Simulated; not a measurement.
Cu$_{2}$WSe$_{4}$:
```
CELL_PARAMETERS angstrom
     -2.76358     2.76358     5.44012
      2.76358    -2.76358     5.44012
      2.76358     2.76358    -5.44012
ATOMIC_POSITIONS crystal
  Cu 0.00000 0.50000 0.50000
  Cu 0.50000 0.00000 0.50000
  W  0.00000 0.00000 0.00000
  Se 0.88645 0.37221 0.00000
  Se 0.62779 0.62779 0.51424
  Se 0.37221 0.88645 0.00000
  Se 0.11355 0.11355 0.48576
```

Relaxed with r²SCAN+D4. Special points in fractions of this cell's reciprocal vectors: Γ (0.000, 0.000, 0.000); X (0.000, 0.000, 0.500); P (0.250, 0.250, 0.250); N (0.000, 0.500, 0.000); M (0.500, 0.500, -0.500); S (0.315, 0.685, -0.315); S0 (-0.315, 0.315, 0.315); R (-0.129, 0.129, 0.500); G (0.500, 0.500, -0.129).

Q: List the band energies nearest the valence-band maximum at these points for the unnamed program at the r²SCAN+D4 with spin–orbit coupling level (PAW).

A: In eV from the valence-band maximum; about four levels below and three above (degenerate sets whole), none deeper than 8.9 eV; points with the same levels are listed once.

| k | below | above |
|---|---|---|
| Γ | -0.83 -0.83 -0.77 -0.77 | 1.44 1.44 1.71 1.71 |
| X | -0.07 -0.07 0.00 0.00 | 1.59 1.59 2.10 2.10 |
| P | -0.39 -0.39 -0.04 -0.04 | 1.80 1.80 2.06 2.06 |
| N | -0.82 -0.82 -0.38 -0.38 | 1.54 1.54 1.85 1.85 |
| M | -0.77 -0.77 -0.71 -0.71 | 1.38 1.38 1.40 1.40 |
| S | -0.93 -0.89 -0.37 -0.32 | 1.51 1.54 1.62 |
| R | -0.29 -0.28 -0.17 -0.14 | 1.64 1.66 1.91 |

Space group I-42m. The workflow started from a Materials Project entry (that database holds measured and hypothetical structures alike); the Crystallography Open Database copy checked does not list it. Whether it is the stable phase at ambient conditions was not checked. The r²SCAN+D4 relaxation kept the symmetry of its start; its stability against distortions is not shown here. The run is not spin-polarised.

Potentials: the later of the program's two PAW sets.
